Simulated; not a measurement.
An ordered 4-atom cell of ZnCdO2 on the rocksalt lattice (P4/mmm), relaxed with r2SCAN, was run in a PAW code under altered settings. All numbers are computed, without spin polarisation but where a row says otherwise.

```xyz
4
Lattice="3.2014 0.0000 0.0000 0.0000 3.2014 0.0000 0.0000 0.0000 4.5151" Properties=species:S:1:pos:R:3 pbc="T T T"
Cd    0.0000    0.0000    0.0000
O     0.0000    0.0000    2.2575
Zn    1.6007    1.6007    2.2575
O     1.6007    1.6007    0.0000
```

The base run's other keys:
```yaml
kpoints:
  mp_grid: { grid: [4, 4, 4] }
hamiltonian:
  xc: hse06
scf:
  occupations: { method: fermi_dirac, width: 0.02 }
  n_extra_bands: 5
```

It takes 19 iterations with 911 plane waves at 420 eV and 18 k points, and leaves a mean stress of +0.14 GPa. The gap over this mesh is 0.921 eV. It ran on 4 threads of Arm Neoverse V2, on a shared host.

Outcomes, with energy and stress as changes against the base:
```
                                     setting            outcome  ΔF (meV/atom)  Δ mean stress (GPa)  gap on the mesh (eV)  iterations  wall time
PBE hybrid, exx coeff 0.35, omega 0.2078 1/Å          converged              –                 -2.2                 1.565          25       10 s
                   scf.exx.q_mesh: [5, 5, 5]            refused              –                    –                     –           –     0.54 s
                        scf.mixing.beta: 1.0          converged            0.0                  0.0                 0.921          20      9.3 s
                      basis.ecutrho_ratio: 2  converged, warned           -5.1                 +0.7                 0.922          19      8.6 s
```
A dash marks a value that wasn't obtained or can't be compared. Stress is positive in compression. The base took 9.1 s.

- PBE hybrid, exx coeff 0.35, omega 0.2078 1/Å. That is 35 % exact exchange, screened with ω = 0.2078 1/Å, against HSE06's 25 % screened at 0.208 1/Å. The mean stress moves by -2.2 GPa and the gap on the mesh by +0.644 eV (to 1.565). Totals of different functionals aren't comparable.
- scf.exx.q_mesh: [5, 5, 5]. It is rejected at once. Error: invalid value for `scf.exx.q_mesh`: must divide elementwise kpoints.mp_grid.grid
- basis.ecutrho_ratio: 2. The free energy moves by -5.1 meV an atom, the mean stress by +0.7 GPa and the gap on the mesh by +0.001 eV (to 0.922). A density grid this coarse aliases the density, so the change is an error. Warned: cutoff below recommended.

Within 1 meV an atom, 0.1 GPa and 0.005 eV of the base stay: scf.mixing.beta: 1.0.

The runs are scalar-relativistic, without spin-orbit coupling.

The program warns that its thresholds are loose for a hybrid's stress.

The meshes of the hybrids are coarse, so their gaps aren't converged to the digits shown.
